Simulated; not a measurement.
How far is PAW off for VPt?

```xyz
2
Lattice="2.6941 0.0000 0.0000 0.0000 2.6941 0.0000 0.0000 0.0000 3.8800" Properties=species:S:1:pos:R:3 pbc="T T T"
V     1.3470    1.3470    1.9400
Pt    0.0000    0.0000    0.0000
```

Atoms are numbered in the order listed.

The geometry is COD entry 1538690, unchecked; take it as a test cell.

No spin–orbit coupling, which matters for the heavy atoms here.

Levels of theory: DFT, LDA, PAW with the program's default frozen-core files, scalar-relativistic; DFT, LDA, all-electron LAPW, scalar-relativistic.

For PAW: a Γ-centred 13×13×9 k mesh, Fermi–Dirac smearing of 0.05 eV, cutoff 420 eV, spin-polarised from start moments V1 1.5 μB (the moments died away, and the run ended non-magnetic); the PAW files were made with PBE, and the program remakes their frozen cores for this functional. LAPW targets a basis error of 0.25 meV/atom. The runs share mesh, smearing and spin set-up. Plane-wave (PAW) pressures include the program's estimate of the Pulay term.

Stress and pressure are positive in compression.

Levels count from the Fermi level.

| quantity | PAW | LAPW |
| --- | --- | --- |
| pressure (GPa) | -11.37 | -11.34 |
| stress xx (GPa) | -11.84 | -11.81 |
| stress zz (GPa) | -10.42 | -10.38 |
| highest filled level at X (eV) | -1.272 | -1.273 |
| lowest empty level at X (eV) | 0.616 | 0.615 |
| highest filled level at M (eV) | -5.562 | -5.564 |
| lowest empty level at M (eV) | 0.304 | 0.309 |
| highest filled level at Z (eV) | -0.214 | -0.214 |
| lowest empty level at Z (eV) | 0.854 | 0.855 |

PAW's pressure differs from the LAPW value by -0.03 GPa.

Cost: of two timed runs behind this (inputs of 2 atoms), the shorter needed 29 s of wall time and the longer 5 min, on one thread (processor not recorded). The program was a development build.
